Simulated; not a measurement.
# Is this Ge₂W structure stable?

It was relaxed at this level from a cell as deposited in COD.

All numbers below come from an electronic-structure code, DFT PBE, scalar-relativistic, plane waves, PAW. The final run on the 3-atom cell used 420 eV, a Γ-centred 20×20×20 mesh, 0.10 eV smearing and no spin polarisation.

```
Ge W
1.0
    -1.67172    1.67172    4.14395
     1.67172   -1.67172    4.14395
     1.67172    1.67172   -4.14395
Ge W
2 1
Cartesian
  0.0000 0.0000 2.7979
  0.0000 0.0000 5.4900
  0.0000 0.0000 0.0000
```

The zero of energy is the elements' standard structures at the same level; no fitted shifts are applied.

**Question.** These tests were run: energy against the elements; random kick, then relaxation without symmetry; phonons at Γ. What do they show?

**Answer.**

| test | result |
| --- | --- |
| energy against the elements | +0.07 eV/atom |
| random kick, then relaxation without symmetry | returns |
| phonons at Γ | lowest optical mode 162 cm⁻¹ |

It fails one test: energy against the elements. It may still be a metastable minimum.

These runs have no spin–orbit coupling, which can matter for W. The kick test ran on a coarse mesh. The run for the phonons used a 20×20×20 k mesh and Fermi–Dirac smearing of 0.15 eV.

Wall times, where recorded: PBE single point (3 atoms), 4 s; PBE cell relaxation (2 runs, 3 atoms), 19 s to 2.8 min each; PBE phonon run, 26 min. They ran on one thread of Arm Neoverse V2. Each time covers all that its run computed. The hosts were shared with other jobs. The program was a development build.
